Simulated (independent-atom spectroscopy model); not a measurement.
# Data sheet for Ba₆Lu₂W₃O₁₈ from an independent-atom model

Density 7.617 g/cm³ (from a DFT-relaxed cell); formula mass 2010 g/mol; mass fractions Ba 40.9 %, Lu 17.4 %, W 27.4 %, O 14.3 %.

**Electron mean free paths.** Calculated: TPP-2M for λ, Dirac partial waves of free atoms for elastic scattering, and the effective attenuation length L = λ(1 − 0.738 ω), ω being the single-scattering albedo. The TPP-2M gap parameter is set to 0, which shortens the paths if the solid is an insulator. Both formulas are extrapolated above 2 keV.

TPP-2M valence count per formula unit: 156; free-electron plasmon energy 22.1 eV.

```
energy (eV)  inelastic λ (nm)  elastic (nm)  transport (nm)  albedo  attenuation length (nm)
        100             0.482         0.251           0.897   0.350                    0.358
        200             0.625         0.371            1.50   0.294                    0.490
        523              1.12         0.628            2.89   0.280                    0.892
       1200              2.06          1.00            6.51   0.240                     1.69
       3000              4.24          1.73            20.0   0.175                     3.69
       5000              6.43          2.38            40.3   0.138                     5.78
       8390              9.91          3.32            85.3   0.104                     9.15
      10000              11.5          3.72             110   0.095                     10.7
```

**X-ray fluorescence.** Simulated primary fluorescence of a thick homogeneous sample (Sherman equation, xraylib cascade cross sections); no secondary enhancement or detector response. Only a fixed set of main lines is modelled (Kα, Kβ; from Sc Lℓ, Lη, Lα, Lβ1-4,6,15, Lγ1-3; from Gd Mα and Mβ, which are rough), and Siegbahn partners within 80 eV are merged at their weighted mean. Lines under 1 keV or 0.3 % are left out.

Conditions: 15 keV photons, incidence 30°, take-off 60° from the surface.

| energy (keV) | assignment | relative intensity | depth (μm) |
| --- | --- | --- | --- |
| 1.582 | Lu Mα1,2 | 1.1 | 0.44 |
| 1.633 | Lu Mβ | 0.31 | 0.41 |
| 1.773 | W Mα1,2 | 2.2 | 0.45 |
| 1.834 | W Mβ | 0.73 | 0.44 |
| 3.954 | Ba Lℓ | 0.43 | 1.5 |
| 4.465 | Ba Lα1,2 | 14.2 | 1.9 |
| 4.827 | Ba Lβ1 | 9.5 | 2.2 |
| 4.897 | Ba Lβ3,4 | 5.1 | 2.2 |
| 5.157 | Ba Lβ2,15 | 2.9 | 2.4 |
| 5.531 | Ba Lγ1 | 1.4 | 2.0 |
| 5.804 | Ba Lγ2,3 | 1.0 | 2.0 |
| 6.753 | Lu Lℓ | 1.6 | 2.4 |
| 7.387 | W Lℓ | 3.9 | 2.8 |
| 7.650 | Lu Lα1,2 | 42.6 | 3.0 |
| 7.857 | Lu Lη | 0.74 | 3.1 |
| 8.391 | W Lα1,2 | 100.0 | 3.4 |
| 8.607 | Lu Lβ4 | 5.0 | 3.5 |
| 8.709 | Lu Lβ1 | 32.1 | 3.6 |
| 8.724 | W Lη | 1.9 | 3.6 |
| 8.738 | Lu Lβ6 | 0.55 | 3.6 |
| 8.847 | Lu Lβ3 | 6.7 | 3.6 |
| 9.048 | Lu Lβ2,15 | 9.3 | 3.8 |
| 9.525 | W Lβ4 | 7.9 | 3.7 |
| 9.612 | W Lβ6 | 1.2 | 3.7 |
| 9.672 | W Lβ1 | 73.3 | 3.7 |
| 9.819 | W Lβ3 | 10.3 | 3.8 |
| 9.960 | W Lβ2,15 | 20.3 | 3.9 |
| 10.144 | Lu Lγ1 | 6.4 | 4.0 |
| 10.490 | Lu Lγ2,3 | 2.9 | 3.5 |
| 11.285 | W Lγ1 | 13.9 | 3.8 |
| 11.646 | W Lγ2,3 | 4.6 | 3.7 |

The depth is the 1/e sampling depth of each line in this geometry.

**Photon attenuation.** Mixture-rule values, computed from tabulated elemental coefficients (Elam et al. 2002): photoabsorption, coherent and incoherent scattering.

| hν (keV) | μ/ρ (cm²/g) | half-value layer (mm) | photo (%) | coherent (%) | incoherent (%) |
| --- | --- | --- | --- | --- | --- |
| 5 | 343.0 | 0.00265 | 98.4 | 1.6 | 0.0 |
| 20 | 40.37 | 0.0225 | 96.1 | 3.6 | 0.2 |
| 50 | 8.221 | 0.111 | 93.8 | 4.8 | 1.3 |
| 59.7 | 5.167 | 0.176 | 92.0 | 5.8 | 2.2 |
| 113 | 2.076 | 0.438 | 89.8 | 4.9 | 5.2 |
| 122.1 | 1.706 | 0.533 | 88.4 | 5.2 | 6.3 |
| 140.5 | 1.200 | 0.758 | 85.4 | 5.8 | 8.8 |
| 150 | 1.022 | 0.890 | 83.8 | 6.1 | 10.2 |
| 661.7 | 0.08597 | 10.6 | 21.1 | 4.4 | 74.5 |
